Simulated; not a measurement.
Crystals of one structure type (hcp (Mg type)), relaxed and computed with PBE+D3(BJ) (plane waves, PAW).

```
crystal  a (Å)  V (Å³/atom)                               spin order and moments (μB)
-------  -----  -----------  --------------------------------------------------------
Be       2.214         7.43                                        not spin-polarised
Mg       3.151        21.70                                        not spin-polarised
Co       2.470        10.54  ferromagnetic; net 1.59 per atom; largest site about 1.7
Tc       2.730        14.10                                        not spin-polarised
Ru       2.698        13.45                                        not spin-polarised
Lu       3.456        27.81                                        not spin-polarised
Hf       3.171        21.84                                        not spin-polarised
Tl       3.494        29.55                                        not spin-polarised
```

Spin orders computed, not proven ground states: Co, hcp (Mg type) ferromagnetic. All cells were relaxed under the symmetry of their starts (and spin orders); stability against distortions was not tested throughout. Rows with no word on spin ran without spin polarisation. Scalar-relativistic: spin–orbit coupling is off unless named, which matters more the heavier the elements.

Potentials: the earlier of the program's two PAW sets, except for Tc.
